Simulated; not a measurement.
Crystals of one structure type (wurtzite) and one family of elements, relaxed and computed with DFT-HSE06 with PAW potentials.

| crystal | V (Å³/atom) | B₀ by P(V) fit (GPa) |
|---|---|---|
| BN | 5.83 | 403 |
| AlN | 10.37 | 212 |
| GaN | 11.37 | 198 |
| BP | 11.57 | ? |
| BAs | 13.56 | 146 |
| InP | 25.70 | 69.1 |

**Question.** Fit a straight line to ln B₀ against ln V and predict the withheld value.

**Answer.** Least squares on the 5 shown rows: ln B₀ = -1.20 × ln V + (8.145), with a scatter of 3.6 %. For BP this gives 183. The run itself gave 175, a miss of 4.6 % of that.

Not the usual ambient phase: BN, wurtzite; BP, wurtzite; BAs, wurtzite; InP, wurtzite. All cells were relaxed under the symmetry of their starts (and spin orders); stability against distortions was not tested throughout. Scalar-relativistic: spin–orbit coupling is off unless named, which matters more the heavier the elements.

Potentials: the earlier of the program's two PAW sets. The files were generated under PBE; for other functionals the program regenerates the frozen cores, and for LDA and PBEsol the local potential too.
